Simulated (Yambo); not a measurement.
Yambo run on GaAlP₂ (space group P-4m2, No. 115). The wavefunctions are PBE (stringent potentials; Quantum ESPRESSO, PseudoDojo norm-conserving, 114 Ry, no spin-orbit coupling) ones on a 4×4×2 mesh (17 occupied bands); a = b = 3.861 Å, c = 5.447 Å, α = β = γ = 90.00°.

Yambo input:

```
rim_cut
gw0
dyson
el_el_corr
HF_and_locXC
cohsex
em1s
RandQpts= 1000000
RandGvec= 1 Ry
EXXRLvcs= 114 Ry
VXCRLvcs= 456 Ry
Chimod= "HARTREE"
% BndsRnXs
 5 | 354 |
%
NGsBlkXs= 15 Ry
% LongDrXs
 1.0 | 1.0 | 1.0 |
%
ExtendOut
% QPkrange
 1 | 1 | 17 | 18 |
 11 | 11 | 18 | 18 |
%
```

k points by index: 1 = Γ, 11 = M.

Table of the .qp output:

```
#    K-point    Band    Eo [eV]    E [eV]    E-Eo [eV]    Vxc [eV]    Vnlxc [eV]    Sc|Eo [eV]    Re(Z)    Im(Z)
#
    1    17    0.000000    -3.281407    -3.281407    -12.57848    -14.58162    -1.278264    1.000000    0.000000
    1    18    1.670954    -0.052403    -1.723357    -9.210776    -5.519794    -5.414339    1.000000    0.000000
    11    18    1.619208    -0.094949    -1.714157    -8.976785    -5.302620    -5.388322    1.000000    0.000000
```
(The two width columns are left out.) Convergence of these settings isn't established.

Geometry relaxed with PBEsol.

The structure is a Materials Project entry; no match was found in the copy of COD used, and its stability was not checked.
